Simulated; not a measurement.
B:
Space group I4₁32 (No. 214); a = b = c = 4.633 Å, α = β = γ = 90.00°

| atom | site | symmetry | x | y | z |
|---|---|---|---|---|---|
| B | 8a | .32 | 0.1250 | 0.1250 | 0.1250 |
(The calculation used a cell of 4 atoms; values per cell refer to that cell.)

Relaxed with PBEsol.

### Question
Decompose the optical modes at the zone centre into irreducible representations, and say which are infrared and Raman allowed.

### Answer
Point group 432: Γ_opt = A2 + E + T1 + T2. Infrared: T1. Raman: E, T2.

### Question
Assign frequencies (DFPT, the unnamed program at the PBEsol level (PAW)).

### Answer
A2 386, T1 452, T2 944, E 1067 cm⁻¹.

Space group I4_132. The start of the workflow was typed in or built on a structure type; neither database checked (COD, Materials Project) lists it. It is not the phase usual at ambient conditions (space group No. 166). The PBEsol relaxation kept the symmetry of its start; phonons on a q-mesh show weakly imaginary modes.

Potentials: the earlier of the program's two PAW sets. The files were generated under PBE; for other functionals the program regenerates the frozen cores, and for LDA and PBEsol the local potential too.
